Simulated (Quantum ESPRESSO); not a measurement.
Field gradients of CdBr$_{2}$ from a PBE PAW density (pw.x of a modified build of Quantum ESPRESSO, JTH datasets) with the all-electron reconstruction of Petrilli and co-workers. The input of pw.x:

```
&CONTROL
  calculation = 'scf'
  prefix = 'x'
  pseudo_dir = './pseudo'
  outdir = './out'
  tprnfor = .true.
/
&SYSTEM
  ibrav = 0
  nat = 3
  ntyp = 2
  ecutwfc = 40
  ecutrho = 160
  occupations = 'fixed'
  nbnd = 17
/
&ELECTRONS
  conv_thr = 1e-11
/
ATOMIC_SPECIES
Cd 112.414 Cd.GGA_PBE-JTH.UPF
Br 79.904 Br.GGA_PBE-JTH.UPF
CELL_PARAMETERS angstrom
    2.011115138594     1.161117866638     6.490510000000
   -2.011115138594     1.161117866638     6.490510000000
    0.000000000000    -2.322235733277     6.490510000000
ATOMIC_POSITIONS crystal
Cd     0.000000000000     0.000000000000     0.000000000000
Br     0.746910000000     0.746910000000     0.746910000000
Br     0.253090000000     0.253090000000     0.253090000000
K_POINTS automatic
7 7 7 0 0 0
```
The cell comes from the Materials Project (a computed structure). It is CdBr2 in R-3m; whether this form has been observed was not checked. Stability against distortions was not tested.

Vzz is the sum of three terms, each taken along its main axis: the smooth valence density, the ions (nucleus and frozen core) with the augmentation charges of all other spheres, and the all-electron minus smooth density in the atom's own sphere. The split hangs on the datasets.  Cores are frozen. Against all-electron runs on small test molecules, this scheme's |Vzz| missed by −5 % on Br. Cd had no test against all-electron runs.

| site | smooth valence density | ions and other spheres | own sphere | Vzz (a.u.) |
|---|---|---|---|---|
| Cd (atom 1) | 0.105 | -0.108 | … | … |
| Br (atoms 2, 3) | -0.002 | -0.010 | … | … |

Task: Complete the blanks.

Result: 
- Cd (atom 1), own sphere: 0.114
- Cd (atom 1), Vzz (a.u.): 0.111
- Br (atoms 2, 3), own sphere: -0.484
- Br (atoms 2, 3), Vzz (a.u.): -0.495
